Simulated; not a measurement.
The start is a generated cell, Mg2Si built in the AFLOW prototype A2B_oP12_62_2c_c (C37, as in Co2Si). A full variable-cell relaxation at zero pressure is run with PBE (plane waves to 420 eV, PAW, scalar-relativistic). The first steps use a coarse 3×4×2 k-mesh.

Initial structure:
```yaml
crystal:
  lattice:
    - [6.58869, 0.00000, 0.00000]
    - [0.00000, 5.00783, 0.00000]
    - [0.00000, 0.00000, 9.52399]
  atoms:
    - { symbol: Mg, position: [0.53800, 0.25000, 0.78200] }
    - { symbol: Mg, position: [0.03800, 0.25000, 0.71800] }
    - { symbol: Mg, position: [0.46200, 0.75000, 0.21800] }
    - { symbol: Mg, position: [0.96200, 0.75000, 0.28200] }
    - { symbol: Mg, position: [0.17400, 0.25000, 0.06200] }
    - { symbol: Mg, position: [0.67400, 0.25000, 0.43800] }
    - { symbol: Mg, position: [0.82600, 0.75000, 0.93800] }
    - { symbol: Mg, position: [0.32600, 0.75000, 0.56200] }
    - { symbol: Si, position: [0.70200, 0.25000, 0.11100] }
    - { symbol: Si, position: [0.20200, 0.25000, 0.38900] }
    - { symbol: Si, position: [0.29800, 0.75000, 0.88900] }
    - { symbol: Si, position: [0.79800, 0.75000, 0.61100] }
```

How large is the pressure on the unrelaxed cell, and of which sign?

-9 GPa (negative: the cell is under tension).

How much energy is released per atom?

0.36 to 0.38 eV/atom (the two k-meshes of the run give this range).

How does the volume change?

-24.4 %, from 26.19 to 19.80 Å³/atom.

The space group stays Pnma (No. 62) (the run could not lower it); the end is AFLOW prototype A2B_oP12_62_2c_c (C23, as in PbCl2), with 12 atoms in the primitive cell. Final values are on a 6×9×5 k-mesh of the relaxed cell. No spin polarisation in the result.

The run could not lose the symmetry of its start.

The first start was generated by placing the elements on the sites of a structure type. Materials Project lists a structure of Mg2Si in the same space group, Pnma (No. 62); the sites were not compared with it, nor with measured phases. Known forms of Mg2Si include space group No. 225.
